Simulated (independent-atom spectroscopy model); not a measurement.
## Na₂TiO₃: ion backscattering

Material: Na₂TiO₃, density 3.615 g/cm³ (from a DFT-relaxed cell). Simulated ion backscattering from a thin film (Rutherford cross sections with L'Ecuyer screening, mean atomic weights, no energy loss or resonances); ideal resolution, and atoms about as light as the ion give no peak.

Conditions: 2 MeV ⁴He ions, scattering angle 170°.

| energy (keV) | assignment | relative intensity | kinematic factor | cross section (b/sr) |
| --- | --- | --- | --- | --- |
| 725 | O | 35.5 | 0.3625 | 0.0741 |
| 995 | Na | 47.8 | 0.4974 | 0.150 |
| 1434 | Ti | 100.0 | 0.7170 | 0.626 |
